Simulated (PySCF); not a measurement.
A molecule has these computed properties:

| Quantity | Result |
|---|---|
| dipole moment (PBE0/def2-TZVP, PySCF; gas phase, geometry B3LYP-D3(BJ)/def2-SVP) | 2.29 D |
| orbital gap (PBE/def2-TZVP, PySCF; gas phase, geometry B3LYP-D3(BJ)/def2-SVP) | 5.53 eV |
| highest occupied level (PBE0/def2-TZVP, PySCF; gas phase, geometry B3LYP-D3(BJ)/def2-SVP) | -7.20 eV |
| dipole moment (PBE/def2-TZVP, PySCF; gas phase, geometry B3LYP-D3(BJ)/def2-SVP) | 2.23 D |
| orbital gap (PBE0/def2-TZVP, PySCF; gas phase, geometry B3LYP-D3(BJ)/def2-SVP) | 7.61 eV |
| highest occupied level (PBE/def2-TZVP, PySCF; gas phase, geometry B3LYP-D3(BJ)/def2-SVP) | -6.12 eV |
| mean static polarisability (PBE0/def2-TZVP, PySCF; gas phase, geometry B3LYP-D3(BJ)/def2-SVP) | 45.1 bohr³ |
| mean static polarisability (PBE/def2-TZVP, PySCF; gas phase, geometry B3LYP-D3(BJ)/def2-SVP) | 46.1 bohr³ |

To which candidate do these values belong?
(A) C3H3FO2 (SMILES FC1=COCO1)
(B) C5H6BF (SMILES C#CC(=C)B(C)F)
(C) CH7InN2 (SMILES [CH3][In]([NH2])[NH2])
(D) C3H4N2 (SMILES c1cn[nH]c1)

D, C3H4N2 (SMILES c1cn[nH]c1). The others differ: C5H6BF (SMILES C#CC(=C)B(C)F) has orbital gap 3.53 eV (PBE/def2-TZVP, PySCF; gas phase, geometry PBE0-D3(BJ)/def2-SVP) and orbital gap 5.47 eV (PBE0/def2-TZVP, PySCF; gas phase, geometry PBE0-D3(BJ)/def2-SVP); CH7InN2 (SMILES [CH3][In]([NH2])[NH2]) has orbital gap 3.71 eV (PBE/def2-TZVP, PySCF; gas phase, geometry PBE-D3(BJ)/def2-SVP) and highest occupied level -5.20 eV (PBE/def2-TZVP, PySCF; gas phase, geometry PBE-D3(BJ)/def2-SVP); C3H3FO2 (SMILES FC1=COCO1) has dipole moment 0.87 D (PBE/def2-TZVP, PySCF) and highest occupied level -4.56 eV (PBE/def2-TZVP, PySCF).
